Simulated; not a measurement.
Q: BaC2S2N2 in space group C2/c (No. 15; Ba on 4e, C on 8f, S on 8f, N on 8f) is relaxed with plane-wave PAW PBE. What lattice parameters of the conventional cell result?

A: a = 10.716 Å, b = 6.857 Å, c = 8.715 Å, β = 92.1°.

Q: Give the free coordinates with the occupied sites.

A: In one choice of origin and axes:

```json
[
 {"atom": "Ba", "site": "4e", "symmetry": "2", "x": "0.0000", "y": "0.1045", "z": "0.2500"},
 {"atom": "C", "site": "8f", "symmetry": "1", "x": "0.1201", "y": "0.6477", "z": "0.1085"},
 {"atom": "S", "site": "8f", "symmetry": "1", "x": "0.1997", "y": "0.4635", "z": "0.1794"},
 {"atom": "N", "site": "8f", "symmetry": "1", "x": "0.0630", "y": "0.2166", "z": "0.5582"}
]
```

Q: Is it a metal or does it have a gap at this level?

A: A gap of 3.93 eV, indirect.

The first step of the workflow began from a Materials Project structure, measured or hypothetical; the Crystallography Open Database files this formula in space group No. 15, but the cells were not matched. Its standing as an ambient phase is unchecked. The PBE relaxation kept the symmetry of its start; its stability against distortions is not shown here. Spin–orbit coupling is left out wherever it is not named.

Potentials: the later of the program's two PAW sets.
